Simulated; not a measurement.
SnSe:
```
CELL_PARAMETERS angstrom
     11.67335     0.00000     0.00000
      0.00000     4.12328     0.00000
      0.00000     0.00000     4.64961
ATOMIC_POSITIONS crystal
  Sn 0.62093 0.75000 0.37715
  Sn 0.37907 0.25000 0.62285
  Sn 0.87907 0.25000 0.87715
  Sn 0.12093 0.75000 0.12285
  Se 0.14720 0.25000 0.51455
  Se 0.85280 0.75000 0.48545
  Se 0.35280 0.75000 0.01455
  Se 0.64720 0.25000 0.98545
```

Relaxed with r²SCAN+D4. Special points in fractions of this cell's reciprocal vectors: Γ (0.000, 0.000, 0.000); X (0.500, 0.000, 0.000); S (0.500, 0.500, 0.000); Y (0.000, 0.500, 0.000); Z (0.000, 0.000, 0.500); U (0.500, 0.000, 0.500); R (0.500, 0.500, 0.500); T (0.000, 0.500, 0.500).

List the band energies nearest the valence-band maximum at these points for the unnamed program at the r²SCAN+D4 level (PAW).

In eV from the valence-band maximum; about four levels below and three above (degenerate sets whole), none deeper than 8.9 eV; points with the same levels are listed once.

| k | below | above |
|---|---|---|
| Γ | -1.60 -1.00 -0.77 -0.32 | 1.16 3.01 3.08 |
| X | -1.82 -1.82 -0.50 -0.50 | 2.74 2.74 2.85 2.85 |
| S | -1.17 -1.17 -1.17 -1.17 | 1.75 1.75 1.75 1.75 |
| Y | -1.07 -1.07 -0.97 -0.97 | 1.47 1.47 1.55 1.55 |
| Z | -0.78 -0.78 -0.10 -0.10 | 1.62 1.62 2.12 2.12 |
| U | -0.55 -0.55 -0.12 -0.12 | 1.63 1.63 2.12 2.12 |
| R | -1.47 -1.47 -1.47 -1.47 | 2.85 2.85 2.85 2.85 |
| T | -2.16 -2.16 -1.31 -1.31 | 2.97 2.97 3.27 3.27 |

Space group Pnma. Symmetry was held in the r²SCAN+D4 relaxation. Spin–orbit coupling is left out wherever it is not named.

Potentials: the earlier of the program's two PAW sets. The files were generated under PBE; for other functionals the program regenerates the frozen cores, and for LDA and PBEsol the local potential too.
